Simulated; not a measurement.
Relaxed GeTe (alpha-GeTe type, space group R3m):

```
CELL_PARAMETERS angstrom
      2.11331     1.22012     3.63992
     -2.11331     1.22012     3.63992
      0.00000    -2.44024     3.63992
ATOMIC_POSITIONS crystal
  Ge 0.23423 0.23423 0.23423
  Te 0.76577 0.76577 0.76577
```

In this cell atom 1 (Ge, nearest neighbour Te at 2.852 Å; its periodic images, 4.2 Å or more away, move with it) is moved by s along Cartesian [110], unit vector (0.707, 0.707, 0.000); all other atoms and the cell stay fixed.

All values below come from PBE (plane waves to 420 eV, PAW, scalar-relativistic). k mesh 8×8×8 (Γ-centred), Fermi-Dirac smearing 0.05 eV. Energies are smeared free energies. Compression counts positive. F⊥ is the part of the force across the line. GeTe was relaxed with its symmetry unable to fall, on a denser 10×10×10 mesh; the change of mesh leaves the 0.015 eV/Å at s = 0, so the smallest |F⊥| values are not converged. Spin-orbit coupling is left out, though Te is heavy. The zero of ΔE is the undisplaced structure.

```
s (Å)   ΔE (eV/cell)  |F⊥| (eV/Å)  P (GPa)
------  ------------  -----------  -------
-0.290        0.0615        0.397     1.16
-0.232        0.0374        0.265     0.75
-0.174        0.0203        0.151     0.43
-0.116        0.0089        0.062        …
-0.058        0.0022        0.006     0.05
0.000         0.0000        0.015     0.00
0.058         0.0024        0.007     0.05
0.116         0.0104        0.065        …
0.174         0.0252            …     0.48
0.232         0.0488        0.293     0.88
0.290         0.0834        0.455     1.40
```

Task: What belongs in the gaps?

Result: 
- -0.116, P (GPa): 0.19
- 0.116, P (GPa): 0.21
- 0.174, |F⊥| (eV/Å): 0.162

(For displaced atoms, the force is minus the slope of the energy, and its curvature is a force constant, which sets phonon frequencies.)
